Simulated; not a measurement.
InSe:
```
InSe
1.0
    2.04359     1.17987     9.30581
   -2.04359     1.17987     9.30581
    0.00000    -2.35974     9.30581
In Se
2 2
Direct
  0.89331   0.89331   0.89331
  0.99451   0.99451   0.99451
  0.37345   0.37345   0.37345
  0.18103   0.18103   0.18103
```

Relaxed with PBE. Special points in fractions of this cell's reciprocal vectors: Γ (0.000, 0.000, 0.000); T (0.500, 0.500, 0.500); H2 (0.823, 0.177, 0.500); H0 (0.500, -0.177, 0.177); L (0.500, 0.000, 0.000); S0 (0.339, -0.339, 0.000); S2 (0.661, 0.000, 0.339); F (0.500, 0.000, 0.500).

List the band energies nearest the valence-band maximum at these points for PBE in a plane-wave PAW code.

In eV from the valence-band maximum; about four levels below and three above (degenerate sets whole), none deeper than 8.9 eV; points with the same levels are listed once.

| k | below | above |
|---|---|---|
| Γ | -0.92 -0.92 -0.88 -0.88 -0.76 | 1.44 2.26 4.55 4.55 |
| T | -0.95 -0.95 -0.84 -0.84 0.00 | 0.77 2.32 4.52 4.52 |
| H2 | -3.07 -2.05 -1.65 -1.40 | 2.24 2.62 3.69 |
| L | -1.89 -1.82 -1.78 -1.28 | 1.74 2.02 3.94 |
| S0 | -3.08 -2.05 -1.64 -1.39 | 2.25 2.61 3.68 |
| F | -1.96 -1.95 -1.72 -1.19 | 1.69 2.08 3.73 |

Space group R3m. The workflow started from a Materials Project entry (that database holds measured and hypothetical structures alike); the Crystallography Open Database files this formula in space group No. 160, but the cells were not matched. This is the γ stacking of InSe, one of several polytypes found at ambient conditions (another has space group No. 194). Symmetry was held in the PBE relaxation; its stability against distortions is not shown here. The volume lies over 15 % above that of the usual cell of this phase: another minimum, or an error of the functional. A crystal of weakly bound layers computed without a dispersion correction: the cell and the soft elastic constants depend strongly on that. Scalar-relativistic: spin–orbit coupling is off unless named, which matters more the heavier the elements.

Potentials: the later of the program's two PAW sets.
